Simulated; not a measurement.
A starting guess for CdSe:

```xyz
4
Lattice="4.3598 0.0000 0.0000 -2.1799 3.7757 0.0000 0.0000 0.0000 7.1403" Properties=species:S:1:pos:R:3 pbc="T T T"
Cd     2.1799     1.2586     0.0000
Cd     0.0000     2.5171     3.5702
Se     2.1799     1.2586     4.4641
Se     0.0000     2.5171     0.8940
```

Q: What pressure and largest force component does PBE (plane waves, PAW) find here?

A: 0.6 GPa and 0.01 eV/Å.

Q: Cell and atoms are relaxed under the start's symmetry. What changes?

A: The volume grows by 1.3 % and the energy changes by -1 meV/atom; space group P6_3mc. Structure at the end of this first relaxation, on a coarse k-mesh:
```xyz
4
Lattice="4.3836 0.0000 0.0000 -2.1918 3.7963 0.0000 0.0000 0.0000 7.1540" Properties=species:S:1:pos:R:3 pbc="T T T"
Cd     2.1918     1.2654     0.0033
Cd     0.0000     2.5309     3.5803
Se     2.1918     1.2654     4.4694
Se     0.0000     2.5309     0.8924
```

Symmetry was held in the PBE relaxation.

Potentials: the later of the program's two PAW sets.
